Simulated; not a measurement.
With r²SCAN (plane waves, PAW), LiTl in the CsCl type structure (Pm-3m) relaxes to a = 3.453 Å. Its formation energy from the elements is -0.24 eV/atom, with no fitted shifts.

Electronic character: metallic (no gap).

The workflow started from a Materials Project entry (that database holds measured and hypothetical structures alike); the Crystallography Open Database files this formula in space group No. 221, but the cells were not matched. Whether it is the stable phase at ambient conditions was not checked. The cell was relaxed with r²SCAN under the symmetry of its start; whether a distortion lowers the energy is not shown. The references are the lowest solids computed at this level, not always the standard phases. Scalar-relativistic: spin–orbit coupling is off unless named, which matters more the heavier the elements.

Potentials: the later of the program's two PAW sets.
